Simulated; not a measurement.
Input:

Input:
```yaml
crystal:
  lattice:
    - [0.0, 3.571939054, 3.571939054]
    - [3.571939054, 0.0, 3.571939054]
    - [3.571939054, 3.571939054, 0.0]
  atoms:
    - { symbol: K, position: [0.0, 0.0, 0.0] }
    - { symbol: I, position: [0.5, 0.5, 0.5] }
kpoints:
  mp_grid: { grid: [5, 5, 5] }
  band_path:
    path:
      - [[0.0, 0.0, 0.0], [0.5, 0.0, 0.5], [0.625, 0.25, 0.625]]  # Γ-X-U
      - [[0.375, 0.375, 0.75], [0.0, 0.0, 0.0], [0.5, 0.5, 0.5], [0.5, 0.25, 0.75], [0.5, 0.0, 0.5]]  # K-Γ-L-W-X
    npoints: 5
hamiltonian:
  xc: hse06
  pseudopotentials: { kind: paw }
scf:
  n_extra_bands: 8
  occupations: { method: fixed }
checkpoint: { write: static.run }
output:
  forces: true
  stress: true
  eigenvalues: true
  dos:
    e_range: [-15.0, 12.0]
    de: 0.05
    projected: { site_lists: { cell: [I, K] } }
```

Output (shortened):

```
WARN output.stress: scf.convergence.dr2_threshold = 1e-7 eV (the SCF's general default) is looser than the 2e-10 eV advised for a printed stress (1e-10 eV for …
WARN output.stress: scf.exx.energy_threshold = 1e-6 eV is looser than the 2e-8 eV advised for a stress under a hybrid functional (1e-8 eV for each atom of the …
Pseudopotential: K, paw, valence charge 9
Pseudopotential: I, paw, valence charge 17
Functional definition: HSE06
davidson cushion auto → on  (no smearing: the cushion is to keep the highest requested band from converging to the state above it …
Crystal: 2 atoms, lattice volume = 91.147 Å³
Basis set: ecut = 420 eV, 1807 PW (Γ), exchange–correlation on 72×72×72 points (8 copies of the dense FFT grid, shifted against one another)
Bands: 21, of which v1, the nominal top of the filled ones, is band 13 counted from 1 (12 counted from 0)
Symmetry: 48 space group operations
Space group: Fm-3m (ITA 225), of the structure as read, at distance tolerance 4.5e-5 Å
k-points: 10 of 125
SCF iter   1: F=—  HF=-9053.696644 eV  |F-HF|=—  |Δ(HF+E_count)|=         —  Δρ=4.07e-4  dr2=1.89e-4  ethr=1.77e-3  ⟨swp⟩=2.0  Hψ=1651  notcnv=0
preconditioner: auto → none
iter 2 solved again at ethr=1.92e-8 eV; its pass at ethr=7.27e-7 eV (dr2=4.99e-6 eV) is discarded
SCF iter   2: F=-9053.696677 eV  HF=-9053.696652 eV  |F-HF|=2.50e-5  |Δ(HF+E_count)|=   7.56e-6  Δρ=9.32e-5  dr2=4.96e-6  ethr=1.92e-8  ⟨swp⟩=3.1  Hψ=1242  notcnv=0  defer=1
SCF 1 stopped early in 2 iterations: F = -9053.696677 eV  dr2 = 4.96e-6
Crystal: 2 atoms, lattice volume = 91.147 Å³
Exchange kernel: α = 0.2500, screened, ω = 0.2079 Å⁻¹, Wigner–Seitz truncation, v(0) = 1046.7957 eV·Å³, q-mesh 5×5×5, nearest image of the exchange supercell L …
Frozen-core exchange: fock
SCF iter   1: F=—  HF=-9059.428533 eV  |F-HF|=—  |Δ(HF+E_count)|=         —  Δρ=1.57e-3  dr2=2.52e-3  ethr=1.91e-7  ⟨swp⟩=9.4  Hψ=1270  notcnv=0
preconditioner: auto → none
SCF iter   2: F=—  HF=-9059.428035 eV  |F-HF|=—  |Δ(HF+E_count)|=   4.97e-4  Δρ=7.14e-4  dr2=4.74e-4  ethr=1.91e-7  ⟨swp⟩=5.0  Hψ=789  notcnv=0
SCF iter   3: F=—  HF=-9059.429974 eV  |F-HF|=—  |Δ(HF+E_count)|=   1.94e-3  Δρ=2.79e-4  dr2=6.90e-5  ethr=1.91e-7  ⟨swp⟩=5.4  Hψ=832  notcnv=0
SCF iter   4: F=—  HF=-9059.429980 eV  |F-HF|=—  |Δ(HF+E_count)|=   6.36e-6  Δρ=7.73e-5  dr2=4.52e-6  ethr=1.91e-7  ⟨swp⟩=3.0  Hψ=585  notcnv=0
SCF iter   5: F=-9059.429998 eV  HF=-9059.429998 eV  |F-HF|=2.33e-7  |Δ(HF+E_count)|=   1.81e-5  Δρ=2.51e-5  dr2=3.14e-7  ethr=1.15e-8  ⟨swp⟩=5.6  Hψ=734  notcnv=0
SCF 2 stopped early in 5 iterations: F = -9059.429998 eV  dr2 = 3.14e-7
hybrid outer 1: dexx = +2.051e-3 eV, tail = 6.29e-6 eV
Crystal: 2 atoms, lattice volume = 91.147 Å³
Exchange kernel: α = 0.2500, screened, ω = 0.2079 Å⁻¹, Wigner–Seitz truncation, v(0) = 1046.7957 eV·Å³, q-mesh 5×5×5, nearest image of the exchange supercell L …
Frozen-core exchange: fock
SCF iter   1: F=—  HF=-9059.429995 eV  |F-HF|=—  |Δ(HF+E_count)|=         —  Δρ=2.71e-5  dr2=4.47e-7  ethr=1.21e-7  ⟨swp⟩=4.5  Hψ=602  notcnv=0
preconditioner: auto → none
SCF iter   2: F=—  HF=-9059.429995 eV  |F-HF|=—  |Δ(HF+E_count)|=   1.41e-7  Δρ=1.03e-5  dr2=3.19e-8  ethr=1.57e-9  ⟨swp⟩=3.9  Hψ=621  notcnv=0
SCF iter   3: F=-9059.429995 eV  HF=-9059.429995 eV  |F-HF|=3.13e-10  |Δ(HF+E_count)|=   1.10e-8  Δρ=1.24e-6  dr2=4.42e-9  ethr=1.07e-10  ⟨swp⟩=3.3  Hψ=575  notcnv=0
SCF 3 converged in 3 iterations: F = -9059.429995 eV  dr2 = 4.42e-9
  Residual-converged pass: ⟨swp⟩=3.0  Hψ=473  notcnv=0  max |occ|·‖R‖ = 2.3e-6 eV (tolerance 2.4e-6 eV)  dr2=4.45e-9  dr2_onsite=1.97e-10  max |Δocc| = 0.0e0
hybrid outer 2: dexx = +7.613e-8 eV, tail = 1.33e-8 eV, Δε = 2.55e-3 eV (about 1.38e-4 eV left of the loop's levels)
the search or the solves at the SCF's close seem to have found levels that the self-consistency loop had missed (the run counts 2) …
NSCF: frozen V_eff on 32 k-points
hybrid SCF converged: 2 outer / 8 inner (+2 warm-up), last move |dexx| = 7.61e-8 eV, tail = 1.33e-8 eV
Stability not checked (fock_operator)
Free energy (F): -9059.429995 eV
Frozen-core exchange: fock
Harris-Foulkes:  -9059.429995 eV  (|F-HF|=3.13e-10)
Internal energy: -9059.429995 eV  (E = F + TS)
E sigma→0 (E₀):  -9059.429995 eV
Fermi energy:    1.296623 eV
--- Per-component energies (eV) ---
  E_band       = -581.788039
  E_kinetic    = 442.710039
  E_local      = -2868.267196  (includes V_loc(G=0)·N_el)
  E_nonlocal   = -77.815844
  E_hartree    = 1358.115343
  E_xc         = -211.372371
  E_vxc        = -233.931682  (∫ρ·V_xc dr)
  E_exx        = -74.303017  (= α·E_x^exact, valence–valence)
  E_paw        = -5582.244993  (= ΣΔE_a)
  E_vpaw       = -412.108702  (= ΣTr[D̂ρ^β])
  E_aug_tail   = -0.000003  (compensation charges beyond the density's cutoff)
  E_ewald      = -2045.753304
  E_core_change = -0.498648  (= ΣΔE_core)
  E_smearing   =  0.000000  (= −TS)
  E_closure    = -0.000001  (closes the sum)
  Σ components = -9059.429995   (vs F -9059.429995, Δ=1.82e-12)
  [band-id]    e_kinetic+e_local+e_nonlocal+2·e_hartree+e_vxc+2·e_exx+e_vpaw+e_augmentation_tail = -581.788735   (vs E_band -581.788039, Δ=-6.96e-4)
--- Forces (eV/Å), atoms counted from 1 ---
  atom   1  K      0.00000000     0.00000000     0.00000000
  atom   2  I      0.00000000     0.00000000     0.00000000
  max |Σ_I F_I| component: 0.0 eV/Å
--- Stress (GPa, compression-positive) ---
       -0.001252       0.000000       0.000000
        0.000000      -0.001252       0.000000
        0.000000       0.000000      -0.001252
  P = ⅓ Tr σ = -0.0013 GPa (-0.013 kbar)
--- Band table (eV; the first three rows and the last of 10) ---
  k-point 0: bands = ["-43.6991", "-43.6991", "-43.6963", "-43.6963", "-43.6963", "-29.5677", "-11.6991", "-11.6991", "-11.6991", "-10.0277", "1.2966", "1.2966", "1.2966", "6.1793", "8.9444", "8.9444", "8.9444", "9.7671", "9.7671", "12.0238", "15.0459"]
  k-point 1: bands = ["-43.6991", "-43.6991", "-43.6963", "-43.6963", "-43.6963", "-29.5671", "-11.7495", "-11.6994", "-11.6994", "-9.9302", "0.7604", "1.1794", "1.1794", "6.9937", "8.8214", "9.3623", "9.3623", "10.2029", "10.2029", "13.2317", "13.3850"]
  k-point 2: bands = ["-43.6991", "-43.6991", "-43.6963", "-43.6963", "-43.6963", "-29.5661", "-11.8222", "-11.7000", "-11.7000", "-9.7785", "0.0845", "1.0031", "1.0031", "7.6954", "9.7709", "10.2297", "10.2297", "11.2064", "11.2064", "11.8605", "12.9119"]
  k-point 9: bands = ["-43.6991", "-43.6990", "-43.6963", "-43.6963", "-43.6963", "-29.5655", "-11.7657", "-11.7221", "-11.7144", "-9.8163", "0.3659", "0.7015", "0.8320", "8.3737", "8.9249", "9.2098", "10.9542", "11.1980", "11.7733", "12.7403", "12.8411"]
```

Cost: about 7 core-minutes (a rough figure) on shared cores.

The cell was relaxed with HSE06 under the symmetry of its start. Spin–orbit coupling is left out wherever it is not named.

Potentials: the later of the program's two PAW sets.

The program is a plane-wave DFT code.
